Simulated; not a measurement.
Here is the system:

AlN:
```cif
data_Al2N2
_chemical_formula_sum 'Al2 N2'
_space_group_name_H-M_alt 'P 1'
_space_group_IT_number 1
_cell_length_a 3.08862
_cell_length_b 3.08862
_cell_length_c 4.94319
_cell_angle_alpha 90.000
_cell_angle_beta 90.000
_cell_angle_gamma 120.000
loop_
_space_group_symop_operation_xyz
  'x, y, z'
loop_
_atom_site_label
_atom_site_type_symbol
_atom_site_fract_x
_atom_site_fract_y
_atom_site_fract_z
_atom_site_occupancy
Al1 Al 0.66667 0.33333 0.49901 1
Al2 Al 0.33333 0.66667 0.99901 1
N1 N 0.66667 0.33333 0.88099 1
N2 N 0.33333 0.66667 0.38099 1
```

This is the LDA-relaxed structure.

### Question
All from LDA in a plane-wave PAW code, unless another level is named. Predict the largest static χ(2) component.

### Answer
8.4 pm/V.

### Question
Predict the electronic dielectric constant ε∞ (DFPT).

### Answer
4.40 (xx = yy), 4.62 (zz).

### Question
Give the static dielectric constant ε0 (ions relaxed, cell fixed).

### Answer
8.01 (xx = yy), 9.51 (zz).

### Question
What about the Born charges (a third of the trace)?

### Answer
Al +2.58, N -2.58 e.

Space group P6_3mc (wurtzite). Symmetry was held in the LDA relaxation; phonons on a q-mesh show no instability.

Potentials: the earlier of the program's two PAW sets. The files were generated under PBE; for other functionals the program regenerates the frozen cores, and for LDA and PBEsol the local potential too.
